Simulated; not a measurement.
**Property card for YTaN₃**

YTaN3:
```cif
data_N3TaY
_chemical_formula_sum 'Y1 Ta1 N3'
_space_group_name_H-M_alt 'P 1'
_space_group_IT_number 1
_cell_length_a 4.01437
_cell_length_b 4.01437
_cell_length_c 4.01437
_cell_angle_alpha 90.000
_cell_angle_beta 90.000
_cell_angle_gamma 90.000
loop_
_space_group_symop_operation_xyz
  'x, y, z'
loop_
_atom_site_label
_atom_site_type_symbol
_atom_site_fract_x
_atom_site_fract_y
_atom_site_fract_z
_atom_site_occupancy
Y1 Y 0.00000 0.00000 0.00000 1
Ta1 Ta 0.50000 0.50000 0.50000 1
N1 N 0.50000 0.50000 0.00000 1
N2 N 0.50000 0.00000 0.50000 1
N3 N 0.00000 0.50000 0.50000 1
```

Space group Pm-3m (No. 221), cubic perovskite; conventional cell a = b = c = 4.014 Å, α = β = γ = 90.00°.

Method: PBEsol in a plane-wave PAW code. The cell and atoms are relaxed at this level. Other levels are named where they apply.

Cell and energy:

- Volume per atom = 12.94 Å³
- Density = 8.01 g/cm³
- Formation energy from the elements (no fitted shifts) = -0.95 eV/atom

Electronic structure:

Electronic character: metallic (no gap)
Density of states at the Fermi level: 0.53 states/eV per atom (mean over ±0.08 eV)
Gap with spin–orbit coupling: none (metallic)

Mechanics:

* **Bulk modulus (Birch–Murnaghan fit)**: 2180 kbar
* **Pressure derivative B′**: 4.0
* **Elastic constants (relaxed ions, GPa)**: C11 = 468, C12 = 96.5, C44 = 57.9
* **Mechanical stability**: stable (all eigenvalues of C positive)
* **Hill bulk and shear moduli**: 220 and 94.5 GPa
* **Young's modulus**: 248 GPa
* **Poisson's ratio**: 0.31
* **Debye temperature from the elastic constants**: 487 K

Phonons:

Highest zone-centre frequency: 733 cm^-1
Zone-centre stability: unstable, softest mode 241i cm⁻¹

The start of the workflow was typed in or built on a structure type; neither database checked (COD, Materials Project) lists it. Its standing as an ambient phase is unchecked. The PBEsol relaxation kept the symmetry of its start. No spin polarisation was allowed. With an odd number of electrons in the cell and no spin polarisation, the count alone makes it a metal. As this level gives no gap, shear constants depend on the k-mesh and smearing (Fermi–Dirac, 0.1 eV here). As this level gives no gap, phonon frequencies hold no LO–TO term and depend on the k-mesh and smearing (Fermi–Dirac, 0.1 eV here). The references are the lowest solids computed at this level, not always the standard phases (solids in place of the gases). Spin–orbit coupling is left out wherever it is not named.

Potentials: the earlier of the program's two PAW sets. The files were generated under PBE; for other functionals the program regenerates the frozen cores, and for LDA and PBEsol the local potential too.
